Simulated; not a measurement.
## LuSb$_{2}$: input and output

Input file of the program:

```yaml
crystal:
  lattice:
    - [0.0, 4.323497, 4.323497]
    - [4.323497, 0.0, 4.323497]
    - [4.323497, 4.323497, 0.0]
  atoms:
    - { symbol: Lu, position: [0.0, 0.0, 0.0] }
    - { symbol: Lu, position: [0.25, 0.25, 0.25] }
    - { symbol: Sb, position: [0.625, 0.625, 0.625] }
    - { symbol: Sb, position: [0.125, 0.625, 0.625] }
    - { symbol: Sb, position: [0.625, 0.625, 0.125] }
    - { symbol: Sb, position: [0.625, 0.125, 0.625] }
  symmetry: { tolerance: 0.0003 }
kpoints:
  mp_grid: { grid: [7, 7, 7], shift: [0, 0, 0] }
  band_path:
    path:
      - [0.0, 0.0, 0.0]
      - [0.5, 0.0, 0.5]
      - [0.625, 0.25, 0.625]
      - [0.375, 0.375, 0.75]
      - [0.0, 0.0, 0.0]
      - [0.5, 0.5, 0.5]
      - [0.5, 0.25, 0.75]
      - [0.5, 0.0, 0.5]
    npoints: 8
magnetization:
  spin_polarized: false
scf:
  occupations: { method: fermi_dirac }
  lower_state_search: "off"
  max_iter: 200
hamiltonian:
  pseudopotentials: { kind: paw }
  xc: pbesol
basis:
  ecutwfc: 420
  fft_grid_basis: typed
output:
  forces: true
  stress: true
  eigenvalues: true
  bader: true
  populations: true
  elf: true
  write_potential: true
  volumetric_format: npy
  dos:
    e_range: [-12, 8]
    de: 0.05
    projected: { site_lists: { Lu: [Lu], Sb: [Sb] } }
checkpoint:
  read: saved_state
```

The saved state is an earlier solution for the same cell, perhaps on another mesh. 

Excerpt of what it printed:

```
SCF iter   1: F=—  Δρ=2.39e-3  dr2=4.19e-2
SCF iter   2: F=—  Δρ=1.52e-3  dr2=1.82e-2
SCF iter   3: F=—  Δρ=4.05e-4  dr2=1.87e-4
SCF iter   4: F=—  Δρ=3.45e-4  dr2=3.15e-4
SCF iter   5: F=—  Δρ=2.41e-4  dr2=3.99e-4
SCF iter   6: F=—  Δρ=9.45e-5  dr2=5.88e-5
SCF iter   7: F=—  Δρ=2.43e-5  dr2=3.62e-6
SCF iter   8: F=-54855.5418 eV  Δρ=4.34e-6  dr2=8.27e-8
Free energy (F): -54855.5418 eV
Harris-Foulkes:  -54855.5418 eV  (|F-HF|=6.60e-8)
Internal energy: -54855.3800 eV  (E = F + TS)
E sigma→0 (E₀):  -54855.4609 eV
Entropy (-TS):   -0.1618 eV (-26.970 meV/atom)
Fermi energy:    13.2254 eV
--- Per-component energies (eV) ---
  E_band       = -586.2125
  E_kinetic    = 1664.4023
  E_local      = -19575.9339  (includes V_loc(G=0)·N_el)
  E_nonlocal   = 2622.7326
  E_hartree    = 8438.8850
  E_xc         = -983.7568
  E_vxc        = -902.4229  (∫ρ·V_xc dr)
  E_paw        = -32507.5961  (= ΣΔE_a)
  E_vpaw       = -1272.7694  (= ΣTr[D̂ρ^β])
  E_aug_tail   = 0.0000  (compensation charges beyond the density's cutoff)
  E_ewald      = -14517.8249
  E_core_change = 3.7118  (= ΣΔE_core)
  E_smearing   = -0.1618  (= −TS)
--- Stress (GPa, compression-positive) ---
        0.7999       0.0000       0.0000
        0.0000       0.7999       0.0000
        0.0000       0.0000       0.7999
  P = ⅓ Tr σ = 0.7999 GPa (7.999 kbar)
```

Origin: a known structure type with other elements, at an estimated volume, so it need not be a known compound.

Time and hardware: the run behind this (6 atoms in its input) needed 51 s on one thread (processor not recorded). The program was a development build.
